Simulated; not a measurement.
A starting guess for Zr₃Ge:

```yaml
crystal:
  lattice:
    - [0.00000, 3.77065, 3.77065]
    - [3.77065, 0.00000, 3.77065]
    - [3.77065, 3.77065, 0.00000]
  atoms:
    - { symbol: Ge, position: [0.00000, 0.00000, 0.00000] }
    - { symbol: Zr, position: [0.50000, 0.50000, 0.50000] }
    - { symbol: Zr, position: [0.25000, 0.25000, 0.25000] }
    - { symbol: Zr, position: [0.75000, 0.75000, 0.75000] }
```

Task: What pressure does DFT-PBE with PAW potentials find here?

Result: -15.8 GPa.

Task: Cell and atoms are relaxed under the start's symmetry. What changes?

Result: The volume shrinks by 24.0 % and the energy changes by -407 meV/atom; space group Fm-3m. Structure at the end of this first relaxation, on a coarse k-mesh:
```yaml
crystal:
  lattice:
    - [0.00000, 3.44175, 3.44175]
    - [3.44175, 0.00000, 3.44175]
    - [3.44175, 3.44175, 0.00000]
  atoms:
    - { symbol: Ge, position: [0.00000, 0.00000, 0.00000] }
    - { symbol: Zr, position: [0.50000, 0.50000, 0.50000] }
    - { symbol: Zr, position: [0.25000, 0.25000, 0.25000] }
    - { symbol: Zr, position: [0.75000, 0.75000, 0.75000] }
```

A made-up cell: these elements were put on the sites of a structure type; neither database checked (COD, Materials Project) lists it. Whether it is the stable phase at ambient conditions was not checked. The PBE relaxation kept the symmetry of its start; its stability against distortions is not shown here. The run is not spin-polarised.

Potentials: the later of the program's two PAW sets.
